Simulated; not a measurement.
MgS (rock salt, space group No. 225) at seven volumes, HSE06 (plane waves, PAW), scaled uniformly. One row is withheld.

| V (Å³/atom) | P (GPa) |
|---|---|
| 15.940 | 9.14 |
| 16.465 | 5.61 |
| 16.991 | 2.59 |
| 17.516 | 0.00 |
| 18.041 | -2.23 |
| 18.567 | -4.15 |
| 19.092 | ? |

Task: Fit the shown pressures and predict the withheld one.

Result: P = (3/2)B₀(x^(7/2) − x^(5/2))[1 + (3/4)(B′ − 4)(x − 1)] with x = (V₀/V)^(2/3). Least squares on the six rows gives V₀ = 17.515 Å³/atom, B₀ = 80.1 GPa, B′ = 4.05. At V = 19.092, x = 0.9441 and P = -5.80 GPa. The run itself gave -5.80 GPa.

Space group Fm-3m (rock salt). Symmetry was held in the HSE06 relaxation. The volume moved by -30 % in the PBEsol relaxation that came before it, which began from a hypothetical tenorite-type cell and ended in rock salt, and by under 1 % in the HSE06 one.

Potentials: the later of the program's two PAW sets.
